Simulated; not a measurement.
ZnO:
```yaml
crystal:
  lattice:
    - [3.23490, 0.00000, 0.00000]
    - [-1.61745, 2.80151, 0.00000]
    - [0.00000, 0.00000, 5.21190]
  atoms:
    - { symbol: Zn, position: [0.66667, 0.33333, 0.00238] }
    - { symbol: Zn, position: [0.33333, 0.66667, 0.50238] }
    - { symbol: O, position: [0.66667, 0.33333, 0.62282] }
    - { symbol: O, position: [0.33333, 0.66667, 0.12282] }
```

Relaxed with r²SCAN.

Q: Give charges and volumes of the independent atoms from Bader basins, DFT-r²SCAN with PAW potentials.

A: 

| atom | Bader charge (e) | Bader volume (Å³) |
|---|---|---|
| Zn1 | +1.28 | 10.5 |
| O3 | -1.28 | 13.1 |

Space group P6_3mc (wurtzite). The r²SCAN relaxation kept the symmetry of its start; phonons on a q-mesh show no instability.

Potentials: the later of the program's two PAW sets.
